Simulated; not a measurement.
Values for one crystal, relaxed and computed with DFT-PBEsol with PAW potentials; other levels are named.

* **Volume per atom**: 10.43 Å³
* **Electronic character**: metallic (no gap)
* **Poisson's ratio**: 0.28
* **Elastic constants (relaxed ions, GPa)**: C11 = 409, C12 = 138, C44 = 106
* **Highest zone-centre frequency**: 437 cm⁻¹
* **Hill bulk and shear moduli**: 229 and 117 GPa
* **Young's modulus**: 300 GPa

### Question
Which of these materials gives this?
A) TiRh3, I4/mmm (Rh on 2b, Rh on 4d, Ti on 2a)
B) BeRh, CsCl type
C) TiAl, CsCl type
D) IrW, CsCl type

### Answer
B, BeRh, CsCl type

Space group Pm-3m (CsCl type). A made-up cell: these elements were put on the sites of a structure type; the Crystallography Open Database copy checked does not list it. Whether it is the stable phase at ambient conditions was not checked. The PBEsol relaxation kept the symmetry of its start; of distortions, only those at the zone centre were tested. No spin polarisation was allowed. As this level gives no gap, shear constants depend on the k-mesh and smearing (Fermi–Dirac, 0.1 eV here). As this level gives no gap, phonon frequencies hold no LO–TO term and depend on the k-mesh and smearing (Fermi–Dirac, 0.1 eV here). Scalar-relativistic: spin–orbit coupling is off unless named, which matters more the heavier the elements.

Potentials: the earlier of the program's two PAW sets. The files were generated under PBE; for other functionals the program regenerates the frozen cores, and for LDA and PBEsol the local potential too.
